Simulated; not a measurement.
The relaxed structure here is a generated cell of WSe2: the first start was made by a random draw of sites in a space group, and the end was not matched to a known phase here, so it may be hypothetical. Known forms of WSe2 include space group No. 194.

One stationary structure of WSe2. Calculation: PBEsol (plane waves to 420 eV, PAW, scalar-relativistic).

```xyz
6
Lattice="6.1506 0.0000 0.0000 0.0000 6.1506 0.0000 0.0000 0.0000 3.3110" Properties=species:S:1:pos:R:3 pbc="T T T"
Se     1.7506     4.4000     1.6555
Se     4.4000     1.7506     1.6555
Se     4.8259     4.8259     0.0000
Se     1.3247     1.3247     0.0000
W      3.0753     3.0753     0.0000
W      0.0000     0.0000     1.6555
```

### Question
Determine the symmetry and give the standard cell with its independent sites.

### Answer
Space group P4₂/mnm (No. 136); a = b = 6.1506 Å, c = 3.3110 Å, α = β = γ = 90.00°

```
atom  site  symmetry       x       y       z
----  ----  --------  ------  ------  ------
Se      4f      m.2m  0.2154  0.2154  0.0000
W       2b      m.mm  0.0000  0.0000  0.5000
```

This is the rutile type.

### Question
Give the shortest distances between elements (the closest pairs, up to four, under 3.6 Å).

### Answer
Se–W 2.48 Å; Se–Se 3.31 Å; W–W 3.31 Å.

The volume per atom is 20.88 Å³, the density is 9.06 g/cm³ and the band gap comes out as no gap (metallic). The density of states at the Fermi level is about 0.62 states/eV/atom (0.05 eV Fermi–Dirac broadening, 8×8×14 k-mesh).

The calculation was run without spin polarisation, so magnetic order was not tested in it.

The run could not lower the symmetry of its start; a shaken copy of this end point relaxes with PBEsol to Pnnm (No. 58), 0.12 eV/atom lower.
